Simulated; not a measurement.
SnS2:
```yaml
crystal:
  lattice:
    - [3.66271, 0.00000, 0.00000]
    - [-1.83135, 3.17200, 0.00000]
    - [0.00000, 0.00000, 6.00770]
  atoms:
    - { symbol: Sn, position: [0.00000, 0.00000, 0.00000] }
    - { symbol: S, position: [0.33333, 0.66667, 0.24334] }
    - { symbol: S, position: [0.66667, 0.33333, 0.75666] }
```

Relaxed with r²SCAN+D4. Special points in fractions of this cell's reciprocal vectors: Γ (0.000, 0.000, 0.000); M (0.500, 0.000, 0.000); K (0.333, 0.333, 0.000); A (0.000, 0.000, 0.500); L (0.500, 0.000, 0.500); H (0.333, 0.333, 0.500).

**Question.** List the band energies nearest the valence-band maximum at these points for DFT-r²SCAN+D4 with spin–orbit coupling with PAW potentials.

**Answer.** In eV from the valence-band maximum; about four levels below and three above (degenerate sets whole), none deeper than 8.9 eV; points with the same levels are listed once.

| k | below | above |
|---|---|---|
| Γ | -0.30 -0.30 0.00 0.00 | 2.43 2.43 4.15 4.15 |
| M | -0.85 -0.85 -0.27 -0.27 | 2.02 2.02 5.03 5.03 |
| K | -1.23 -1.23 -1.22 -1.22 | 2.53 2.53 7.43 7.43 |
| A | -0.24 -0.24 -0.19 -0.19 | 3.45 3.45 4.22 4.22 |
| L | -0.64 -0.64 -0.54 -0.54 | 1.86 1.86 5.23 5.23 |
| H | -0.35 -0.35 -0.34 -0.34 | 3.42 3.42 5.94 5.94 |

Space group P-3m1 (CdI2 type). Symmetry was held in the r²SCAN+D4 relaxation; of distortions, only those at the zone centre were tested.

Potentials: the later of the program's two PAW sets.
